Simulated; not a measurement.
Consider the following.

V3Sn:
```
CELL_PARAMETERS angstrom
      5.60478     0.00000     0.00000
     -2.80239     4.85388     0.00000
      0.00000     0.00000     4.51962
ATOMIC_POSITIONS crystal
  V  0.84974 0.69948 0.25000
  V  0.15026 0.84974 0.75000
  V  0.30052 0.15026 0.25000
  V  0.15026 0.30052 0.75000
  V  0.84974 0.15026 0.25000
  V  0.69948 0.84974 0.75000
  Sn 0.33333 0.66667 0.25000
  Sn 0.66667 0.33333 0.75000
```
The run is spin-polarised, in the one order tried: ferromagnetic.

This is the r²SCAN-relaxed structure.

Question: All from r²SCAN (plane waves, PAW), unless another level is named. Give the Bader charges.

Answer: V +0.34, Sn -1.01 e.

Space group P6_3/mmc. The workflow started from an entry of the Crystallography Open Database (COD), which files this formula under 2 space groups. Its standing as an ambient phase is unchecked. Symmetry was held in the r²SCAN relaxation; whether a distortion lowers the energy is not shown. Magnetic state: ferromagnetic, the only order run, not a proven ground state. Other orbital occupations within this spin state were not tried. Spin–orbit coupling is left out wherever it is not named.

Potentials: the later of the program's two PAW sets.
